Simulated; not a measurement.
**Li$_{2}$MgBr$_{4}$: vacancy migration on the Br sublattice**

All numbers below come from DFT PBE, scalar-relativistic, plane waves, PAW. The runs took a 420 eV cutoff, a Γ-centred 4×4×2 mesh and Gaussian smearing (0.05 eV). No spin polarisation.

The perfect supercell:

```
Li Mg Br
1.0
     3.94438    5.56158   -3.89432
     3.94438   -5.56158   -3.89432
    -7.88876    0.00000   -3.89432
Li Mg Br
6 3 12
Direct
  0.83333 0.33333 0.33333
  0.50000 0.00000 0.00000
  0.16667 0.66667 0.66667
  0.33333 0.83333 0.33333
  0.00000 0.50000 0.00000
  0.66667 0.16667 0.66667
  0.66667 0.66667 0.66667
  0.33333 0.33333 0.33333
  0.00000 0.00000 0.00000
  0.57892 0.57892 0.34215
  0.24559 0.24559 0.00882
  0.91226 0.91226 0.67548
  0.75441 0.75441 0.99118
  0.42108 0.42108 0.65785
  0.08774 0.08774 0.32452
  0.57461 0.09206 0.33333
  0.24127 0.75873 0.00000
  0.90794 0.42539 0.66667
  0.09206 0.57461 0.33333
  0.75873 0.24127 0.00000
  0.42539 0.90794 0.66667
```

Atom 10 (Br) is removed, leaving a vacancy of charge +1 (uniform background), and atom 14 jumps 3.74 Å into it. The vacancy and the half-way point are each relaxed at fixed cell, keeping their symmetry. The supercell is small.

**Question.** How high does the half-way point lie?

**Answer.** 0.76 eV above the relaxed vacancy, with the jumping atom 0.00 Å off the straight line, where the cell's symmetry pins it, so a bent path, which could be lower, wasn't tried. This is the barrier if that point is a first-order saddle, which wasn't checked.

Cost: 2 runs of about 12 core-minutes in all, on Arm Neoverse V1 (shared hosts).